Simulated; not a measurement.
Input file for the program:

Input:
```yaml
crystal:
  lattice:
    - [4.3661999489, 0.0, 0.0]
    - [-2.1830999745, 3.7812400738, 0.0]
    - [0.0, 0.0, 4.9536]
  atoms:
    - { symbol: Se, position: [0.2254, 0.0, 0.8333333333] }
    - { symbol: Se, position: [0.0, 0.2254, 0.1666666667] }
    - { symbol: Se, position: [0.7746, 0.7746, 0.5] }
kpoints:
  mp_grid: { grid: [6, 6, 5] }
hamiltonian:
  xc: r2scan
  pseudopotentials: { kind: paw }
scf:
  occupations: { method: gaussian, width: 0.05 }
relax:
  f_tol: 0.02
  max_steps: 150
  cell: {}
output: { eigenvalues: true }
```

Output (shortened):

```
Pseudopotential: Se, paw, valence charge 16
Functional definition: r2SCAN
Crystal: 3 atoms, lattice volume = 81.782 Å³
Basis set: ecut = 500 eV, 2017 PW (Γ), exchange–correlation on 128×128×160 points (64 copies of the dense FFT grid, shifted against one another)
Bands: 29, of which v1, the nominal top of the filled ones, is band 24 counted from 1 (23 counted from 0)
Symmetry: 6 space group operations
Space group: P3121 (ITA 152), of the structure as read, at distance tolerance 4.3e-5 Å
k-points: 27 of 180 (time reversal used)
SCF 1 converged in 6 iterations: F = -16434.363189 eV  dr2 = 6.42e-9
relax step   1: F+E_penalty+E_count = -16434.36318949 eV  Δ(F+E_penalty+E_count) = +0.000e0 eV  max|allowed force component| = 5.180e-2 eV/Å  Δτ_max = 0.0000 Å  P = +1.344 GPa  Ω = 81.782 Å³  (6 SCF iters, dr2 threshold 1.00e-7 eV, accepted)
Crystal: 3 atoms, lattice volume = 88.055 Å³
Basis set: ecut = 500 eV, 2245 PW (Γ), exchange–correlation on 128×128×160 points (64 copies of the dense FFT grid, shifted against one another)
SCF 2 converged in 6 iterations: F = -16434.373992 eV  dr2 = 7.70e-8
relax step   2: F+E_penalty+E_count = -16434.37399194 eV  Δ(F+E_penalty+E_count) = -1.080e-2 eV  max|allowed force component| = 1.271e-2 eV/Å  Δτ_max = 0.0408 Å  P = -0.457 GPa  Ω = 88.055 Å³  energy of the carried Pulay correction = -2.412e-4 eV  (6 SCF …
Crystal: 3 atoms, lattice volume = 86.727 Å³
Basis set: ecut = 500 eV, 2209 PW (Γ), exchange–correlation on 128×128×160 points (64 copies of the dense FFT grid, shifted against one another)
SCF 3 converged in 5 iterations: F = -16434.379036 eV  dr2 = 1.60e-7
relax step   3: F+E_penalty+E_count = -16434.37903590 eV  Δ(F+E_penalty+E_count) = -5.044e-3 eV  max|allowed force component| = 1.914e-2 eV/Å  Δτ_max = 0.0112 Å  P = -0.084 GPa  Ω = 86.727 Å³  energy of the carried Pulay correction = -1.916e-4 eV  (5 SCF …
Crystal: 3 atoms, lattice volume = 86.893 Å³
SCF 4 converged in 4 iterations: F = -16434.379574 eV  dr2 = 2.26e-7
relax step   4: F+E_penalty+E_count = -16434.37957384 eV  Δ(F+E_penalty+E_count) = -5.379e-4 eV  max|allowed force component| = 1.642e-2 eV/Å  Δτ_max = 0.0008 Å  P = -0.006 GPa  Ω = 86.893 Å³  energy of the carried Pulay correction = -1.978e-4 eV  (4 SCF …
Crystal: 3 atoms, lattice volume = 87.462 Å³
Basis set: ecut = 500 eV, 2221 PW (Γ), exchange–correlation on 128×128×160 points (64 copies of the dense FFT grid, shifted against one another)
SCF 5 converged in 6 iterations: F = -16434.379872 eV  dr2 = 2.72e-9
relax step   5: F+E_penalty+E_count = -16434.37987199 eV  Δ(F+E_penalty+E_count) = -2.981e-4 eV  max|allowed force component| = 2.011e-3 eV/Å  Δτ_max = 0.0040 Å  P = +0.038 GPa  Ω = 87.462 Å³  energy of the carried Pulay correction = -2.191e-4 eV  (6 SCF …
Crystal: 3 atoms, lattice volume = 87.755 Å³
SCF 6 converged in 5 iterations: F = -16434.379901 eV  dr2 = 1.38e-9
relax step   6: F+E_penalty+E_count = -16434.37990091 eV  Δ(F+E_penalty+E_count) = -2.892e-5 eV  max|allowed force component| = 1.300e-3 eV/Å  Δτ_max = 0.0018 Å  P = +0.000 GPa  Ω = 87.755 Å³  energy of the carried Pulay correction = -2.300e-4 eV  (5 SCF …
Crystal: 3 atoms, lattice volume = 87.755 Å³
Basis set: ecut = 500 eV, 2221 PW (Γ), exchange–correlation on 144×144×160 points (64 copies of the dense FFT grid, shifted against one another)
SCF 7 converged in 6 iterations: F = -16434.380183 eV  dr2 = 1.13e-11
relax step   7: F+E_penalty+E_count = -16434.38018269 eV  Δ(F+E_penalty+E_count) = -2.818e-4 eV  max|allowed force component| = 1.347e-3 eV/Å  Δτ_max = 0.0000 Å  P = +0.003 GPa  Ω = 87.755 Å³  stress off target by 4.44e-3 GPa  SCF on the basis re-selected at …
SCF converged after 6 iterations
Free energy (F): -16434.380183 eV
Harris-Foulkes:  -16434.380183 eV  (|F-HF|=4.37e-11)
Internal energy: -16434.380183 eV  (E = F + TS)
E sigma→0 (E₀):  -16434.380183 eV
Fermi energy:    6.414404 eV
--- Per-component energies (eV) ---
  E_band       = -1308.763524
  E_kinetic    = 351.142917
  E_local      = -8035.311164  (includes V_loc(G=0)·N_el)
  E_nonlocal   = -1781.812409
  E_hartree    = 3919.822090
  E_xc         = -292.149988
  E_vxc        = -314.190273  (∫ρ·V_xc dr)
  E_paw        = -5777.481036  (= ΣΔE_a)
  E_vpaw       = 615.834807  (= ΣTr[D̂ρ^β])
  E_aug_tail   = -0.000623  (compensation charges beyond the density's cutoff)
  E_vtau       = 15.928933  (kinetic-family band-sum trace: ∫τ·v_τ [+ j·A + Jᵃ·Aᵃ] dr)
  E_ewald      = -4813.295660
  E_core_change = -5.294311  (= ΣΔE_core)
  E_smearing   =  0.000000  (= −TS)
  E_closure    = 0.000000  (closes the sum)
  Σ components = -16434.380183   (vs F -16434.380183, Δ=0.00e0)
--- Forces (eV/Å), atoms counted from 1 ---
  atom   1  Se    -0.00134705     0.00000000     0.00000000
  atom   2  Se     0.00067352    -0.00116658     0.00000000
  atom   3  Se     0.00067352     0.00116658     0.00000000
  max |Σ_I F_I| component: 4.74e-17 eV/Å
--- Stress (GPa, compression-positive) ---
        0.004438       0.000000       0.000000
        0.000000       0.004438       0.000000
        0.000000       0.000000      -0.001178
  P = ⅓ Tr σ = 0.0026 GPa (0.026 kbar)
--- Band table (eV; the first three rows and the last of 27) ---
  k-point 0: bands = ["-43.3704", "-43.3704", "-43.3282", "-43.3209", "-43.3209", "-43.2728", "-43.1372", "-43.1314", "-43.1314", "-43.0810", "-43.0810", "-43.0771", "-43.0516", "-43.0235", "-43.0235", "-10.5427", "-6.3437", "-6.3437", "1.6943", "1.6943", …
  k-point 1: bands = ["-43.3828", "-43.3552", "-43.3294", "-43.3254", "-43.3139", "-43.2774", "-43.1370", "-43.1336", "-43.1293", "-43.0823", "-43.0796", "-43.0772", "-43.0493", "-43.0291", "-43.0198", "-10.3482", "-7.6751", "-5.0741", "1.2049", "1.9548", …
  k-point 2: bands = ["-43.3896", "-43.3418", "-43.3334", "-43.3276", "-43.3031", "-43.2894", "-43.1364", "-43.1353", "-43.1280", "-43.0831", "-43.0784", "-43.0777", "-43.0434", "-43.0360", "-43.0180", "-9.7756", "-8.8608", "-4.2119", "0.7046", "2.1406", …
  k-point 26: bands = ["-43.3896", "-43.3416", "-43.3332", "-43.3276", "-43.3032", "-43.2894", "-43.1365", "-43.1353", "-43.1279", "-43.0834", "-43.0783", "-43.0775", "-43.0442", "-43.0365", "-43.0170", "-9.4168", "-8.6026", "-5.1093", "0.0201", "0.6350", …
--- Relaxed structure (6 steps of the walk, 6 accepted, 1 SCFs on fresh bases) ---
  F+E_penalty+E_count = -16434.38018269 eV   max|allowed force component| = 1.347e-3 eV/Å   (the final SCF, on the basis selected at the relaxed cell)
  cell:  # Å, volume = 87.7555 Å³
    - [4.5057244360947974, 2.978984539777023e-11, 6.393416960795145e-18]
    - [-2.2528622180731976, 3.9020718240955143, -3.196708480434175e-18]
    - [7.253545560771478e-18, 0.0, 4.9913071892551395]
  atoms:
    - { symbol: Se, position: [0.21708610580713386, 1.817191175450925e-19, 0.8333333333333334] }
    - { symbol: Se, position: [2.748726709448647e-17, 0.21708610580713386, 0.16666666666666666] }
    - { symbol: Se, position: [0.7829138941928664, 0.7829138941928662, 0.49999999999999994] }
```

Cost: around 110 core-seconds (rough) on shared cores.

Space group P3_121 (trigonal Se type). The r²SCAN relaxation kept the symmetry of its start. A crystal of weakly bound chains computed without a dispersion correction: the cell and the soft elastic constants depend strongly on that. Spin–orbit coupling is left out wherever it is not named.

Potentials: the later of the program's two PAW sets.

The program is a plane-wave DFT code.
